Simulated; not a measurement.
One crystal and one scan (scan of one atom of the cell) at two levels, PBE (plane waves to 420 eV, PAW, scalar-relativistic) and PBEsol (plane waves to 420 eV, PAW, scalar-relativistic), each from its own relaxed cell and both on a Γ-centred 13×13×13 k mesh. The cell shown is that of PBE.

Relaxed YPd2Si2 (space group I4/mmm):

```yaml
crystal:
  lattice:
    - [-2.07704, 2.07704, 4.98975]
    - [2.07704, -2.07704, 4.98975]
    - [2.07704, 2.07704, -4.98975]
  atoms:
    - { symbol: Y, position: [0.00000, 0.00000, 0.00000] }
    - { symbol: Si, position: [0.61681, 0.61681, 0.00000] }
    - { symbol: Si, position: [0.38319, 0.38319, 0.00000] }
    - { symbol: Pd, position: [0.75000, 0.25000, 0.50000] }
    - { symbol: Pd, position: [0.25000, 0.75000, 0.50000] }
```

In each cell atom 3 (Si, nearest neighbour Si at 2.331 Å in PBE's cell and 2.317 Å in PBEsol's; its periodic images, the nearest one lattice constant a away, move with it) moves by s·(0.707, 0.707, 0.000) (along Cartesian [110]), the rest being held.

The energy includes the smearing's −TS. YPd2Si2 is run without spin polarisation. YPd2Si2 was relaxed with its symmetry unable to fall. With partly filled bands, energies and forces of such displacements shift with the k mesh and the smearing. Percentages come from the unrounded values. Both scans cover s from -0.230 to 0.230 Å.

```json
[
 {"quantity": "Lattice constant a (Å)", "PBE": "4.154", "PBEsol": "4.096", "PBE − PBEsol": "+0.058 (+1.4 %)"},
 {"quantity": "Lattice constant c (Å)", "PBE": "9.980", "PBEsol": "9.911", "PBE − PBEsol": "+0.069 (+0.7 %)"},
 {"quantity": "Relaxed volume (Å³/atom)", "PBE": "17.22", "PBEsol": "16.63", "PBE − PBEsol": "+0.59 (+3.6 %)"},
 {"quantity": "Energy at s = 0.230 Å (meV/cell)", "PBE": "197", "PBEsol": "219", "PBE − PBEsol": "-22 (-10 %)"},
 {"quantity": "Force along the line at s = -0.230 Å (eV/Å)", "PBE": "1.725", "PBEsol": "1.919", "PBE − PBEsol": "-0.194 (-10 %)"},
 {"quantity": "Force constant k = d²E/ds² at s = 0 (finite differences) (eV/Å²)", "PBE": "7.40", "PBEsol": "8.24", "PBE − PBEsol": "-0.84 (-10 %)"}
]
```

PBE gives the higher value for: lattice constant a; lattice constant c; relaxed volume. PBE gives the lower value for: energy at s = 0.230 Å; force along the line at s = -0.230 Å; force constant k = d²E/ds² at s = 0. Both give the same symmetry of the curve: even: the same for both signs. Neither level is exact: the differences show how much the result hangs on the functional.

ΔE (meV/cell), each from the undisplaced structure of its own level:

```tsv
s (Å)	PBE	PBEsol
-0.230	197	219
-0.184	126	140
-0.138	71	79
-0.092	31	35
-0.046	8	9
0.000	0	0
0.046	8	9
0.092	31	35
0.138	71	79
0.184	126	140
0.230	197	219
```

(For displaced atoms, the force is minus the slope of the energy, and its curvature is a force constant, which sets phonon frequencies.)
